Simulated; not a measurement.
**A Si vacancy in β-Si3N4, 41 atoms, charge −4**

These are results of an electronic-structure code, DFT, PBEsol, PAW, plane waves, not measurements.

Command:

```sh
dft run in.yaml --threads 5 --pin off --max-ram 61750MiB --runs-dir r --events-out ev --progress --plain --backend cuda --devices 0, --max-vram 37GiB
```

The input less its lattice and atoms:

```yaml
crystal:
  symmetry: { detect: false }
kpoints:
  mp_grid: { grid: [1, 1, 1], shift: [0.25, 0.25, 0.25] }
hamiltonian:
  xc: pbesol
total_charge: -4
scf:
  occupations: { method: fermi_dirac, width: 0.01 }
relax:
  f_tol: 0.03
  max_steps: 80
  escape_saddle: false
  adjacent_minimum: "off"
output:
  forces: true
  eigenvalues: true
  populations: true
  charged_corrections: { epsilon: 8 }
```

Start:

```xyz
41
Lattice="7.6247 0.0000 0.0000 -3.8124 6.6032 0.0000 0.0000 0.0000 8.7313" Properties=species:S:1:pos:R:3 pbc="T T T"
Si   -1.5902    5.0568    0.7465
Si   -1.5899    5.0703    3.6282
Si   -1.5777    5.1114    6.5700
Si    0.2247    2.6516    0.7167
Si    0.2490    2.6344    6.5676
Si    1.4122    5.4485    0.7126
Si    1.3670    5.4352    3.6115
Si    1.3516    5.4599    6.5157
Si    5.4135    1.4971    2.1681
Si    5.4252    1.5332    5.0653
Si    5.4089    1.5237    8.0199
Si    3.6162    3.9053    2.1835
Si    3.5596    3.9181    5.1012
Si    3.5807    3.9307    8.0532
Si    2.4131    1.1559    2.2063
Si    2.4477    1.1610    5.0685
Si    2.4299    1.1246    8.0066
N    -0.0041    4.3933    0.7243
N    -0.0014    4.3754    3.6380
N     0.0253    4.4256    6.5651
N     3.8167    2.2076    2.1999
N     3.7898    2.2061    5.0952
N     3.8235    2.1902    7.9749
N     2.3411    0.1830    0.7315
N     2.4189    0.1996    3.6627
N     2.4289    0.2431    6.5681
N     6.2514    1.9858    0.6992
N     6.2532    1.9944    3.6023
N     6.2490    2.0115    6.5501
N     2.7612    4.4361    0.7297
N     2.7490    4.4217    3.6039
N     2.8020    4.4401    6.5650
N     1.3922    6.4220    2.1812
N     1.4213    6.4198    5.1006
N     1.4041    6.3925    8.0101
N    -2.4329    4.5910    2.1909
N    -2.4253    4.6205    5.0771
N    -2.4430    4.6429    7.9917
N     1.0655    2.2005    2.1768
N     0.9919    2.1832    5.1306
N     1.0309    2.1919    8.0246
```

Steps:

```
 step  energy less the first (eV)  largest force component (eV/Å)
start                       0.000                           4.894
    1                      -2.080                           2.841
    2                      -2.721                           1.963
    3                      -2.874                           0.890
    4                      -3.000                           0.092
    5                      -3.002                           0.015
```

A structure on the way, about -2.87 eV from the start:

```xyz
41
Lattice="7.6247 0.0000 0.0000 -3.8124 6.6032 0.0000 0.0000 0.0000 8.7313" Properties=species:S:1:pos:R:3 pbc="T T T"
Si   -1.6041    5.0754    0.7407
Si   -1.6031    5.0740    3.6388
Si   -1.6060    5.0748    6.5374
Si    0.2490    2.6446    0.7778
Si    0.2477    2.6437    6.4984
Si    1.3319    5.4307    0.7366
Si    1.3219    5.4204    3.6391
Si    1.3313    5.4266    6.5447
Si    5.4977    1.5255    2.2432
Si    5.4921    1.5194    5.0342
Si    5.4158    1.5188    8.0024
Si    3.5499    3.8762    2.1824
Si    3.5515    3.8783    5.0901
Si    3.5819    3.9274    8.0015
Si    2.4107    1.2071    2.1947
Si    2.4115    1.2056    5.0833
Si    2.4215    1.1563    8.0050
N    -0.0301    4.3747    0.6807
N    -0.0591    4.5328    3.6355
N    -0.0339    4.3719    6.5978
N     3.8682    2.1896    2.1587
N     3.8683    2.1912    5.1176
N     3.8188    2.2149    8.0049
N     2.4740    0.1860    0.7195
N     2.3070    0.2430    3.6378
N     2.4745    0.1838    6.5583
N     6.2674    1.9466    0.7070
N     6.2622    1.8905    3.6416
N     6.2650    1.9426    6.5665
N     2.7696    4.4334    0.7062
N     2.7988    4.4525    3.6379
N     2.7670    4.4331    6.5692
N     1.4339    6.3808    2.1452
N     1.4281    6.3774    5.1328
N     1.3710    6.3847    8.0038
N    -2.5143    4.6764    2.1591
N    -2.5159    4.6802    5.1182
N    -2.4887    4.6865    8.0049
N     1.1492    2.2311    2.0728
N     1.1583    2.2348    5.2054
N     1.0103    2.1519    8.0033
```

End:

```
Si N
1.0
     7.62472    0.00000    0.00000
    -3.81236    6.60320    0.00000
     0.00000    0.00000    8.73130
Si N
17 24
Direct
  0.17361 0.76468 0.08501
  0.18016 0.76883 0.41674
  0.17369 0.76471 0.74847
  0.23191 0.40184 0.08959
  0.23190 0.40183 0.74393
  0.59002 0.82386 0.08388
  0.58423 0.82100 0.41666
  0.59006 0.82386 0.74953
  0.83149 0.23189 0.25742
  0.83141 0.23189 0.57599
  0.82661 0.23358 0.91669
  0.76132 0.58735 0.25079
  0.76138 0.58738 0.58250
  0.76640 0.59216 0.91663
  0.40317 0.18126 0.24986
  0.40315 0.18129 0.58365
  0.39956 0.17361 0.91676
  0.33115 0.66421 0.07822
  0.33882 0.68603 0.41646
  0.33123 0.66422 0.75523
  0.66784 0.33039 0.24631
  0.66783 0.33043 0.58709
  0.66314 0.33205 0.91681
  0.33314 0.02490 0.08174
  0.32212 0.03681 0.41680
  0.33312 0.02489 0.75179
  0.96839 0.30154 0.08282
  0.96050 0.29150 0.41674
  0.96831 0.30169 0.75057
  0.70296 0.67332 0.08126
  0.70594 0.67512 0.41669
  0.70298 0.67333 0.75208
  0.67380 0.96738 0.24601
  0.67358 0.96736 0.58734
  0.66985 0.96922 0.91667
  0.02595 0.70211 0.24877
  0.02603 0.70209 0.58461
  0.02763 0.69766 0.91670
  0.32329 0.34196 0.23435
  0.32336 0.34199 0.59922
  0.28924 0.32413 0.91674
```

The run converged.

Time: 19 s of wall time on one NVIDIA H100 with 5 processor threads, on a host shared with other runs; peak host memory 1.2 GiB.

Question: How much energy did the relaxation gain, and which atom moved most?

Answer: 3.00 eV in 5 steps, from a start with small random displacements; atom 40 (N) moved 0.21 Å, the median atom 0.06 Å (drift of the whole cell removed).
